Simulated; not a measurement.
An input:

Input:
```yaml
crystal:
  lattice:
    - [3.0799831346, 0.0, 0.0]
    - [-1.5399915673, 2.6673436378, 0.0]
    - [0.0, 0.0, 8.5449632429]
  atoms:
    - { symbol: Zr, position: [0.6666666667, 0.3333333333, 0.75] }
    - { symbol: Zr, position: [0.3333333333, 0.6666666667, 0.25] }
    - { symbol: B, position: [0.6666666667, 0.3333333333, 0.4728206427] }
    - { symbol: B, position: [0.3333333333, 0.6666666667, 0.5271793573] }
    - { symbol: B, position: [0.3333333333, 0.6666666667, 0.9728206427] }
    - { symbol: B, position: [0.6666666667, 0.3333333333, 0.0271793573] }
kpoints:
  mp_grid: { grid: [15, 15, 5] }
hamiltonian:
  xc: r2scan
  pseudopotentials: { paw: { folder: ./paw }, kind: paw }
scf:
  occupations: { method: gaussian, width: 0.05 }
relax:
  f_tol: 0.002
  max_steps: 60
  cell: { stress_tol: 0.03 }
output: { eigenvalues: true }
```

How many symmetry operations and irreducible k-points will the run report?

24 operations, 81 of 1125 k-points.

With a cutoff of 500 eV, how many plane waves at Γ?

1807.

It took around 70 core-seconds (rough) on shared server cores.

Space group P6_3/mmc. The start of the workflow was typed in or built on a structure type; neither database checked (COD, Materials Project) lists it. It is not the phase usual at ambient conditions (space group No. 191). Symmetry was held in the r²SCAN relaxation; its stability against distortions is not shown here. The run is not spin-polarised.

Potentials: the earlier of the program's two PAW sets. The files were generated under PBE; for other functionals the program regenerates the frozen cores, and for LDA and PBEsol the local potential too.

The program is a plane-wave DFT code.
